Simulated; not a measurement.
Input file for the program:

Input:
```yaml
crystal:
  lattice:
    - [1.4076361945, 0.8126991358, 7.0007126489]
    - [-1.4076361945, 0.8126991358, 7.0007126489]
    - [0.0, -1.6253982716, 7.0007126489]
  atoms:
    - { symbol: Ag, position: [0.0, 0.0, 0.0] }
    - { symbol: Ag, position: [0.777690204, 0.777690204, 0.777690204] }
    - { symbol: Ag, position: [0.222309796, 0.222309796, 0.222309796] }
kpoints:
  mp_grid: { grid: [17, 17, 17] }
  band_path:
    path:
      - [[0.0, 0.0, 0.0], [0.5, 0.5, 0.5], [0.8243490419, 0.1756509581, 0.5]]  # Γ-T-H_2
      - [[0.5, -0.1756509581, 0.1756509581], [0.5, 0.0, 0.0], [0.0, 0.0, 0.0], [0.3378254791, -0.3378254791, 0.0]]  # H_0-L-Γ-S_0
      - [[0.6621745209, 0.0, 0.3378254791], [0.5, 0.0, 0.5], [0.0, 0.0, 0.0]]  # S_2-F-Γ
    npoints: 16
basis: { xc_grid: 2 }
hamiltonian:
  xc: lda
  pseudopotentials: { kind: paw }
scf:
  n_extra_bands: 8
  convergence: { dr2_threshold: 0.0000000001 }
  occupations: { method: gaussian, width: 0.1 }
checkpoint: { write: metal.run }
output:
  forces: true
  stress: true
  eigenvalues: true
  cutoff_correction: 700 eV
  dos:
    e_range: [-15.0, 12.0]
    de: 0.05
    nscf_kmesh: { grid: [25, 25, 25] }
    projected: { site_lists: { cell: [Ag] } }
```

Output (shortened):

```
basis.fft_grid_basis auto: the FFT boxes are laid along the combinations [[1, 0, -1], [0, 1, -1], [0, 0, 1]] of the cell's own vectors, 2.815, 2.815 and 7.187 …
Pseudopotential: Ag, paw, valence charge 19
Functional definition: SPW92
Crystal: 3 atoms, lattice volume = 48.052 Å³
Basis set: ecut = 420 eV, 947 PW (Γ), FFT grids on a1−a3, a2−a3, a3, exchange–correlation on 40×40×100 points (8 copies of the dense FFT grid, shifted against one another)
Bands: 37, of which v1, the nominal top of the filled ones, is band 29 counted from 1 (28 counted from 0)
Symmetry: 12 space group operations
Space group: R-3m (ITA 166), of the structure as read, at distance tolerance 3.6e-5 Å
k-points: 489 of 4913
SCF iter   1: F=—  HF=-22374.473437 eV  |F-HF|=—  |Δ(HF+E_count)|=         —  Δρ=1.44e-2  dr2=8.27e-2  ethr=1.77e-3  ⟨swp⟩=5.5  Hψ=63624  notcnv=0  defer=582
preconditioner: auto → Kerker (q_TF=auto, 2.807 Å⁻¹)
SCF iter   2: F=—  HF=-22374.450620 eV  |F-HF|=—  |Δ(HF+E_count)|=   2.28e-2  Δρ=4.55e-3  dr2=6.08e-3  ethr=1.45e-4  ⟨swp⟩=2.6  Hψ=30537  notcnv=0  defer=770
SCF iter   3: F=—  HF=-22374.448741 eV  |F-HF|=—  |Δ(HF+E_count)|=   1.88e-3  Δρ=1.73e-3  dr2=5.00e-4  ethr=1.07e-5  ⟨swp⟩=2.1  Hψ=21781  notcnv=0  defer=770
SCF iter   4: F=—  HF=-22374.448635 eV  |F-HF|=—  |Δ(HF+E_count)|=   1.06e-4  Δρ=1.57e-4  dr2=1.09e-5  ethr=8.77e-7  ⟨swp⟩=2.7  Hψ=32088  notcnv=0  defer=770
SCF iter   5: F=—  HF=-22374.448647 eV  |F-HF|=—  |Δ(HF+E_count)|=   1.15e-5  Δρ=3.59e-5  dr2=2.49e-6  ethr=1.91e-8  ⟨swp⟩=2.6  Hψ=29434  notcnv=0  defer=770
SCF iter   6: F=—  HF=-22374.448636 eV  |F-HF|=—  |Δ(HF+E_count)|=   1.07e-5  Δρ=2.39e-5  dr2=4.78e-7  ethr=4.38e-9  ⟨swp⟩=1.8  Hψ=22802  notcnv=0  defer=770
SCF iter   7: F=—  HF=-22374.448636 eV  |F-HF|=—  |Δ(HF+E_count)|=   1.22e-7  Δρ=6.88e-6  dr2=5.81e-8  ethr=8.39e-10  ⟨swp⟩=2.0  Hψ=24275  notcnv=0  defer=770
SCF iter   8: F=—  HF=-22374.448636 eV  |F-HF|=—  |Δ(HF+E_count)|=   1.08e-8  Δρ=1.96e-6  dr2=1.91e-9  ethr=1.02e-10  ⟨swp⟩=1.3  Hψ=18861  notcnv=0  defer=770
SCF iter  10: F=-22374.448636 eV  HF=-22374.448636 eV  |F-HF|=3.64e-12  |Δ(HF+E_count)|=  3.64e-11  Δρ=9.01e-8  dr2=4.23e-12  ethr=1.00e-12  ⟨swp⟩=8.4  Hψ=75665  notcnv=0
SCF 1 converged in 10 iterations: F = -22374.448636 eV  dr2 = 4.23e-12
NSCF: frozen V_eff on 115 k-points
NSCF: frozen V_eff on 1469 k-points
SCF converged after 10 iterations
Free energy (F): -22374.448636 eV
Harris-Foulkes:  -22374.448636 eV  (|F-HF|=3.64e-12)
Internal energy: -22374.445340 eV  (E = F + TS)
E sigma→0 (E₀):  -22374.446988 eV
Entropy (-TS):   -0.003296 eV (-1.099 meV/atom)
Estimated correction to a cutoff of 700 eV: -0.003268 eV
Fermi energy:    18.510898 eV
--- Per-component energies (eV) ---
  E_band       = -647.664974
  E_kinetic    = 1585.050469
  E_local      = -6300.052225  (includes V_loc(G=0)·N_el)
  E_nonlocal   = 258.543903
  E_hartree    = 2876.729666
  E_xc         = -552.992816
  E_vxc        = -706.367270  (∫ρ·V_xc dr)
  E_paw        = -11310.125145  (= ΣΔE_a)
  E_vpaw       = -1238.299916  (= ΣTr[D̂ρ^β])
  E_aug_tail   = 0.000731  (compensation charges beyond the density's cutoff)
  E_ewald      = -8933.774346
  E_core_change = 2.174422  (= ΣΔE_core)
  E_smearing   = -0.003296  (= −TS)
  E_closure    = 0.000000  (closes the sum)
  Σ components = -22374.448636   (vs F -22374.448636, Δ=0.00e0)
  [band-id]    e_kinetic+e_local+e_nonlocal+2·e_hartree+e_vxc+e_vpaw+e_augmentation_tail = -647.664974   (vs E_band -647.664974, Δ=5.91e-9)
--- Forces (eV/Å), atoms counted from 1 ---
  atom   1  Ag     0.00000000     0.00000000     0.00000000
  atom   2  Ag     0.00000000     0.00000000    -0.00060998
  atom   3  Ag     0.00000000     0.00000000     0.00060998
  max |Σ_I F_I| component: 2.31e-18 eV/Å
--- Stress (GPa, compression-positive) ---
        0.010412       0.000000       0.000000
        0.000000       0.010412       0.000000
        0.000000       0.000000       0.014508
  P = ⅓ Tr σ = 0.0118 GPa (0.118 kbar)
--- Band table (eV; the first three rows and the last of 489) ---
  k-point 0: bands = ["-73.4976", "-73.4820", "-73.4784", "-37.0814", "-37.0755", "-36.9550", "-36.9550", "-36.9503", "-36.9503", "-36.9304", "-36.9304", "-36.9263", "10.0812", "11.6945", "11.6976", "13.3508", "13.4248", "13.4248", "13.5435", "13.5435", …
  k-point 1: bands = ["-73.4968", "-73.4815", "-73.4779", "-37.0821", "-37.0730", "-36.9605", "-36.9567", "-36.9549", "-36.9518", "-36.9364", "-36.9315", "-36.9272", "10.1859", "11.7741", "11.7764", "13.3271", "13.3805", "13.4764", "13.5506", "13.5999", …
  k-point 2: bands = ["-73.4947", "-73.4802", "-73.4765", "-37.0821", "-37.0686", "-36.9761", "-36.9678", "-36.9614", "-36.9564", "-36.9536", "-36.9347", "-36.9297", "10.4893", "11.9894", "11.9937", "13.2169", "13.2627", "13.4623", "13.5796", "13.6215", …
  k-point 488: bands = ["-73.4936", "-73.4885", "-73.4742", "-37.1264", "-36.9818", "-36.9773", "-36.9657", "-36.9619", "-36.9432", "-36.9412", "-36.9398", "-36.9369", "10.9665", "11.0224", "11.6622", "13.1965", "13.2479", "13.3930", "13.4795", "13.5659", …
```

Cost: around 2.4 core-minutes (rough) on shared cores.

The first step of the workflow began from a Materials Project structure, measured or hypothetical; the Crystallography Open Database copy checked does not list it. It is not the phase usual at ambient conditions (space group No. 225). The cell was relaxed with LDA under the symmetry of its start; whether a distortion lowers the energy is not shown. The run is not spin-polarised. Spin–orbit coupling is left out wherever it is not named.

Potentials: the later of the program's two PAW sets.

The program is a plane-wave DFT code.
